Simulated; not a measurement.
CaTiN2:
Space group Pna2₁ (No. 33); a = 6.0253 Å, b = 7.3638 Å, c = 5.2899 Å, α = 90.00°, β = 90.00°, γ = 90.00°

```tsv
atom	site	symmetry	x	y	z
Ca	4a	1	0.4128	0.1206	0.4734
Ti	4a	1	0.0663	0.1264	0.9983
N	4a	1	0.0448	0.0929	0.3530
N	4a	1	0.1171	0.6604	0.4353
```

Relaxed at zero pressure with plane-wave PAW r²SCAN.

The volume is lowered by 3 % and shape and atoms relax at that volume. What pressure results, and how do the axes share the change?

3.4 GPa; a -1.1 %, b 0.3 %, c -2.2 %; the energy rises by 5 meV/atom.

The gap sampled on the k-mesh is 2.40 eV before. And after?

2.40 eV.

Give the new structure.


Space group Pna2₁ (No. 33); a = 5.9580 Å, b = 7.3871 Å, c = 5.1729 Å, α = β = γ = 90.00°

```tsv
atom	site	symmetry	x	y	z
Ca	4a	1	0.4176	0.1203	0.4703
Ti	4a	1	0.0658	0.1262	0.9962
N	4a	1	0.0461	0.0945	0.3578
N	4a	1	0.1157	0.6599	0.4357
```

The phase is kept; no other phase was compared at this pressure.

Space group Pna2_1. The start of the workflow was typed in or built on a structure type; neither database checked (COD, Materials Project) lists it. COD files the formula under space group No. 31, 59, so this cell is another polymorph or a model. Its standing as an ambient phase is unchecked. The r²SCAN relaxation kept the symmetry of its start; whether a distortion lowers the energy is not shown. The workflow began spin-polarised and lost its moments.

Potentials: the earlier of the program's two PAW sets. The files were generated under PBE; for other functionals the program regenerates the frozen cores, and for LDA and PBEsol the local potential too.
